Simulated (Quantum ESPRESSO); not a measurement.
```cif
data_O2Rb4
_chemical_formula_sum 'O2 Rb4'
_space_group_name_H-M_alt 'Pnnm'
_space_group_IT_number 58
_space_group_name_Hall '-P 2 2n'
_cell_length_a 4.79639
_cell_length_b 6.75744
_cell_length_c 4.77067
_cell_angle_alpha 90.000
_cell_angle_beta 90.000
_cell_angle_gamma 90.000
loop_
_atom_site_label
_atom_site_type_symbol
_atom_site_symmetry_multiplicity
_atom_site_Wyckoff_symbol
_atom_site_fract_x
_atom_site_fract_y
_atom_site_fract_z
_atom_site_occupancy
O1 O 2 a 0.00000 0.00000 0.00000 1
Rb1 Rb 4 g 0.49692 0.25051 0.00000 1
```

The geometry is that of Materials Project entry mp-1394, symmetrised and not relaxed again.

**Question.** What does PBEsol (pw.x of Quantum ESPRESSO, ONCV potentials, without SOC) give for the electronic structure near the Fermi level?

**Answer.** The PBEsol gap is 1.38 eV and nearly direct: the edges lie at S and Γ, the smallest direct gap within 0.02 eV of it. Another valence extremum on the path lies within 0.02 eV, too close to call. 

The structure is a Materials Project entry; no match was found in the copy of COD used, and its stability was not checked.

Letters of k points follow the standard setting of the lattice, whose axes may be ordered differently from the printed cell.
